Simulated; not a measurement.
**Data sheet: NbIr (DFT)**

NbIr:
```
CELL_PARAMETERS angstrom
      2.82303     0.00000     0.00000
      0.00000     2.82303     0.00000
      0.00000     0.00000     3.83720
ATOMIC_POSITIONS crystal
  Nb 0.50000 0.50000 0.50000
  Ir 0.00000 0.00000 0.00000
```

Space group P4/mmm (No. 123), L1₀ or tetragonal B2; conventional cell a = 2.8230 Å, b = 2.8230 Å, c = 3.8372 Å, α = 90.00°, β = 90.00°, γ = 90.00°.

Method: LDA in a plane-wave PAW code. Geometry: relaxed at this level of theory. Other levels are named where they apply.

Cell and energy:

```
Quantity                                                       Value
-----------------------------------------------------  -------------
Volume per atom                                             15.29 Å³
Density                                                  15.48 g/cm³
Formation energy from the elements (no fitted shifts)  -0.54 eV/atom
```

Electronic structure:

```
Property                                                                     Value
------------------------------------  --------------------------------------------
Electronic character                                             metallic (no gap)
Density of states at the Fermi level  0.78 states/eV per atom (mean over ±0.08 eV)
```

Mechanics:

```
Item                                                                                                      Value
--------------------------------------------  -----------------------------------------------------------------
Bulk modulus (Birch–Murnaghan fit)                                                                      294 GPa
Pressure derivative B′                                                                                      4.4
Elastic constants (relaxed ions, GPa)         C11 = 483, C12 = 149, C13 = 228, C33 = 481, C44 = 153, C66 = 55.9
Mechanical stability                                                     stable (all eigenvalues of C positive)
Hill bulk and shear moduli                                                                      294 and 119 GPa
Young's modulus                                                                                         315 GPa
Poisson's ratio                                                                                            0.32
Debye temperature from the elastic constants                                                              372 K
```

Phonons:

```
Property                                       Result
-----------------------------  ----------------------
Highest zone-centre frequency                212 cm⁻¹
Zone-centre stability          no imaginary mode at Γ
```

The workflow started from a Materials Project entry (that database holds measured and hypothetical structures alike); the Crystallography Open Database files this formula in space group No. 123, but the cells were not matched. Its standing as an ambient phase is unchecked. The LDA relaxation kept the symmetry of its start. The run is not spin-polarised. As this level gives no gap, shear constants depend on the k-mesh and smearing (Fermi–Dirac, 0.1 eV here). As this level gives no gap, phonon frequencies hold no LO–TO term and depend on the k-mesh and smearing (Fermi–Dirac, 0.1 eV here). Axis ratios of metals converge slowly with the k-mesh, so a and c are less sure than the volume. On the denser mesh and wider smearing of the elastic run this cell carries a stress of 0.4 GPa. The references are the lowest solids computed at this level, not always the standard phases. Scalar-relativistic: spin–orbit coupling is off unless named, which matters more the heavier the elements.

Potentials: the later of the program's two PAW sets.
